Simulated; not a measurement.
**Question.** Monolayer W$_{2}$CH$_{2}$O$_{2}$ (M2XT2 MXene (fcc sites)-type, P-3m1 in the vacuum cell, 7 atoms) is relaxed with DFT-r²SCAN+D4 with PAW potentials. What in-plane lattice and thickness result?

**Answer.** a = 2.878 Å; 7.62 Å between the outermost nuclei.

Electronic character: metallic. Work function: 2.39 eV. Gap with spin–orbit coupling: none. Bader charges: H +0.50, O -1.26, W +1.56, C -1.60 e.

The layer was typed in or built on a layer type; whether it exists free-standing was not checked. The cell was relaxed with r²SCAN+D4 under the symmetry of its start; whether a distortion lowers the energy is not shown. No spin polarisation was allowed. No Hubbard U is applied. Scalar-relativistic: spin–orbit coupling is off unless named, which matters more the heavier the elements.

Potentials: the later of the program's two PAW sets.
